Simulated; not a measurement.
## Does relaxation matter for the field gradients of ZnS with Sn replacing Zn?

Start: a supercell of ZnS (space group P6_3mc) built from a COD entry, with all atoms left at the host's positions.

```xyz
48
Lattice="7.6454 0.0000 0.0000 -5.7340 9.9317 0.0000 0.0000 0.0000 12.5200" Properties=species:S:1:pos:R:3 pbc="T T T"
Zn    0.0000    0.0000    0.0000
Zn   -1.9113    3.3106    0.0000
Zn   -3.8227    6.6211    0.0000
Zn    3.8227    0.0000    0.0000
Zn    1.9114    3.3106    0.0000
Zn    0.0000    6.6211    0.0000
Zn    0.0000    0.0000    6.2600
Zn   -1.9113    3.3106    6.2600
Zn   -3.8227    6.6211    6.2600
Zn    3.8227    0.0000    6.2600
Zn    1.9114    3.3106    6.2600
Zn    0.0000    6.6211    6.2600
Sn    0.0000    2.2070    3.1300
Zn   -1.9114    5.5176    3.1300
Zn   -3.8227    8.8281    3.1300
Zn    3.8227    2.2070    3.1300
Zn    1.9113    5.5176    3.1300
Zn    0.0000    8.8281    3.1300
Zn    1.9114    1.1035    9.3900
Zn    0.0000    4.4141    9.3900
Zn   -1.9113    7.7246    9.3900
Zn    5.7341    1.1035    9.3900
Zn    3.8227    4.4141    9.3900
Zn    1.9114    7.7246    9.3900
S     0.0000    0.0000    2.3475
S    -1.9113    3.3106    2.3475
S    -3.8227    6.6211    2.3475
S     3.8227    0.0000    2.3475
S     1.9114    3.3106    2.3475
S     0.0000    6.6211    2.3475
S     0.0000    0.0000    8.6075
S    -1.9113    3.3106    8.6075
S    -3.8227    6.6211    8.6075
S     3.8227    0.0000    8.6075
S     1.9114    3.3106    8.6075
S     0.0000    6.6211    8.6075
S     0.0000    2.2070    5.4775
S    -1.9114    5.5176    5.4775
S    -3.8227    8.8281    5.4775
S     3.8227    2.2070    5.4775
S     1.9113    5.5176    5.4775
S     0.0000    8.8281    5.4775
S     1.9114    1.1035   11.7375
S     0.0000    4.4141   11.7375
S    -1.9113    7.7246   11.7375
S     5.7341    1.1035   11.7375
S     3.8227    4.4141   11.7375
S     1.9114    7.7246   11.7375
```

Atoms are numbered from 1 in the order listed; like atoms form one site, named after its first atom.

Method: Kohn–Sham DFT, PBE, plane waves and PAW, scalar-relativistic, 420 eV cutoff, Γ-centred 3×2×2 k-points, Fermi–Dirac smearing 0.01 eV.

The largest force at the start is 3.5 eV/Å. Relaxing the ions at fixed cell moves them by 0.607 Å at most (atom 13, Sn) and 0.174 Å rms.

```json
{"site": "Zn5", "atom": "5", "moved (Å)": "0.141", "first shell before": "4 S at 2.34–2.35 Å", "first shell after": "4 S at 2.31–2.34 Å", "V_zz before (10²¹ V/m²)": "1.12", "η before": "0.22"}
{"site": "Zn7", "atom": "7", "moved (Å)": "0.115", "first shell before": "4 S at 2.34–2.35 Å", "first shell after": "4 S at 2.32–2.35 Å", "V_zz before (10²¹ V/m²)": "0.88", "η before": "0.25"}
{"site": "Sn", "atom": "13", "moved (Å)": "0.607", "first shell before": "4 S at 2.34–2.35 Å", "first shell after": "4 S at 2.68–2.70 Å", "V_zz before (10²¹ V/m²)": "-1.03", "η before": "0.77"}
{"site": "Zn14", "atom": "14", "moved (Å)": "0.121", "first shell before": "4 S at 2.34–2.35 Å", "first shell after": "4 S at 2.32–2.34 Å", "V_zz before (10²¹ V/m²)": "0.98", "η before": "0.48"}
{"site": "Zn16", "atom": "16", "moved (Å)": "0.147", "first shell before": "4 S at 2.34–2.35 Å", "first shell after": "4 S at 2.33–2.36 Å", "V_zz before (10²¹ V/m²)": "0.91", "η before": "0.13"}
{"site": "Zn17", "atom": "17", "moved (Å)": "0.135", "first shell before": "4 S at 2.34–2.35 Å", "first shell after": "4 S at 2.31–2.35 Å", "V_zz before (10²¹ V/m²)": "0.90", "η before": "0.28"}
{"site": "S25", "atom": "25", "moved (Å)": "0.468", "first shell before": "3 Zn at 2.34–2.35 Å, 1 Sn at 2.34 Å", "first shell after": "3 Zn at 2.31–2.34 Å, 1 Sn at 2.68 Å", "V_zz before (10²¹ V/m²)": "0.77", "η before": "0.15"}
{"site": "S26", "atom": "26", "moved (Å)": "0.250", "first shell before": "1 Sn at 2.34 Å, 3 Zn at 2.34–2.35 Å", "first shell after": "3 Zn at 2.33–2.36 Å, 1 Sn at 2.70 Å", "V_zz before (10²¹ V/m²)": "0.85", "η before": "0.21"}
{"site": "S27", "atom": "27", "moved (Å)": "0.112", "first shell before": "4 Zn at 2.34–2.35 Å", "first shell after": "4 Zn at 2.31–2.34 Å", "V_zz before (10²¹ V/m²)": "0.36", "η before": "0.20"}
{"site": "S29", "atom": "29", "moved (Å)": "0.494", "first shell before": "3 Zn at 2.34–2.35 Å, 1 Sn at 2.34 Å", "first shell after": "3 Zn at 2.31–2.33 Å, 1 Sn at 2.68 Å", "V_zz before (10²¹ V/m²)": "0.80", "η before": "0.18"}
{"site": "S30", "atom": "30", "moved (Å)": "0.073", "first shell before": "4 Zn at 2.34–2.35 Å", "first shell after": "4 Zn at 2.32–2.34 Å", "V_zz before (10²¹ V/m²)": "0.28", "η before": "0.16"}
{"site": "S31", "atom": "31", "moved (Å)": "0.072", "first shell before": "4 Zn at 2.34–2.35 Å", "first shell after": "4 Zn at 2.32–2.35 Å", "V_zz before (10²¹ V/m²)": "0.41", "η before": "0.21"}
{"site": "S32", "atom": "32", "moved (Å)": "0.092", "first shell before": "4 Zn at 2.34–2.35 Å", "first shell after": "4 Zn at 2.31–2.33 Å", "V_zz before (10²¹ V/m²)": "0.47", "η before": "0.43"}
{"site": "S37", "atom": "37", "moved (Å)": "0.439", "first shell before": "3 Zn at 2.34 Å, 1 Sn at 2.35 Å", "first shell after": "3 Zn at 2.30–2.33 Å, 1 Sn at 2.68 Å", "V_zz before (10²¹ V/m²)": "0.84", "η before": "0.08"}
{"site": "S47", "atom": "47", "moved (Å)": "0.105", "first shell before": "4 Zn at 2.34–2.35 Å", "first shell after": "4 Zn at 2.31–2.35 Å", "V_zz before (10²¹ V/m²)": "0.34", "η before": "0.16"}
{"site": "S48", "atom": "48", "moved (Å)": "0.108", "first shell before": "4 Zn at 2.34–2.35 Å", "first shell after": "4 Zn at 2.32–2.34 Å", "V_zz before (10²¹ V/m²)": "0.27", "η before": "0.75"}
```

(1) What are V_zz and η after the relaxation?

Results:

(1) 

| site | atom | V_zz after | η after | change of V_zz |
| --- | --- | --- | --- | --- |
| Zn5 | 5 | -1.75 | 0.44 | – |
| Zn7 | 7 | -1.24 | 0.69 | – |
| Sn | 13 | 6.10 | 0.20 | – |
| Zn14 | 14 | 1.21 | 0.64 | – |
| Zn16 | 16 | 0.89 | 0.76 | – |
| Zn17 | 17 | -1.87 | 0.54 | – |
| S25 | 25 | -5.20 | 0.05 | -5.97 |
| S26 | 26 | 1.97 | 0.70 | +1.12 |
| S27 | 27 | -1.67 | 0.21 | – |
| S29 | 29 | -5.10 | 0.09 | -5.90 |
| S30 | 30 | -1.37 | 0.16 | -1.65 |
| S31 | 31 | -0.91 | 0.57 | -1.32 |
| S32 | 32 | -2.05 | 0.27 | -2.52 |
| S37 | 37 | -5.03 | 0.25 | -5.87 |
| S47 | 47 | -1.88 | 0.78 | – |
| S48 | 48 | -1.20 | 0.40 | -1.47 |

The largest change of V_zz along a kept axis is on S25, from 0.77 to -5.20. Small gradients that grow severalfold: S32 (0.47 to -2.05), S27 (0.36 to -1.67), S47 (0.34 to -1.88), S30 (0.28 to -1.37) and 1 more site. Where |V_zz| stays above 0.1 and the axes keep their order, η moves most on S26, from 0.21 to 0.70. On S29, Zn3 (not all in the table) V_xx and V_yy change places (or their axes turn by over 50°), so the two values of η hide a larger change. V_zz changes sign on S37 (same axis), S29 (axis turned by 11°), S25 (same axis), S32 (axis turned by 41°), S31 (axis turned by 31°), S30 (axis turned by 23°), S48 (axis turned by 26°), Zn3 (axis turned by 30°) (not all in the table). On Zn5, Sn, Zn14, Zn16, Zn17, Zn7, S27, S47 and 28 more sites (not all in the table) the largest principal value lies along another axis in the second run, so the two V_zz can't be compared directly. The table leaves out 32 of the 48 sites, with |V_zz| up to 1.56; their tensors move by 1.29 at most along any direction. The statements above cover all sites. The electronic state changes along with the positions (a gap opens), so the changes aren't those of geometry alone. The host's own positions weren't relaxed first, so part of the change far from the defect can be the host's relaxation.

The defect repeats with the cell of 48 atoms, so it feels its images: sites between two images don't show the values beside a lone defect, and zeros or small values of η there can come from the images' arrangement. S and Zn carry a gradient in the pure host already, so the values there aren't the defect's effect alone.
Before: The run isn't spin-polarised, and a state with spin may lie lower. The defect cell has no gap above 0.1 eV on its mesh, so the values can hang on the smearing and the k-mesh. Without spin–orbit coupling (the program notes it for Sn) the gradients can shift by some per cent, and by up to a factor of two, as the program warns. The neighbours have not yet relaxed around the defect (largest force 3.5 eV/Å), so the values at and beside it are those of a strained start, not of the defect in a real crystal.
After: Without spin–orbit coupling (the program notes it for Sn) the gradients can shift by some per cent, and by up to a factor of two, as the program warns.

Time and hardware: of two timed runs behind this (inputs of 48 atoms), the shorter took 2.6 min of wall time and the longer 12 min, on 4 threads of Arm Neoverse V1. Launch command: `dft run input.yaml --threads 4 --pin off --max-ram 8192MiB --backend cpu --events-out ev --progress --plain --runs-dir out`. The machines were shared, and the program was a development build.
